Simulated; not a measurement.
Monolayer Nb$_{2}$H$_{2}$NO$_{2}$ (M2XT2 MXene (fcc sites)-type, P-3m1 in the vacuum cell, 7 atoms) under equal strain ε along x and y, atoms relaxed, PBE (plane waves, PAW). Strained cells keep size and symmetry, so buckling is not allowed; words on stability below refer to the unstrained layer.

```json
[
 {"ε (%)": "-4", "tension xx (N/m)": "?"},
 {"ε (%)": "-2", "tension xx (N/m)": "-6.25"},
 {"ε (%)": "0", "tension xx (N/m)": "0.00"},
 {"ε (%)": "2", "tension xx (N/m)": "4.48"},
 {"ε (%)": "4", "tension xx (N/m)": "6.60"}
]
```

### Question
Fit the shown tensions and predict the withheld one.

### Answer
A parabola gives σ = 0.09 + 266.8ε + (-2581)ε² N/m, whose slope estimates C11 + C12. At ε = -0.04 that is -14.71 N/m. The run itself gave -13.81 N/m.

The layer was typed in or built on a layer type; whether it exists free-standing was not checked. Symmetry was held in the PBE relaxation; whether a distortion lowers the energy is not shown. The workflow began spin-polarised and lost its moments.

Potentials: the later of the program's two PAW sets.
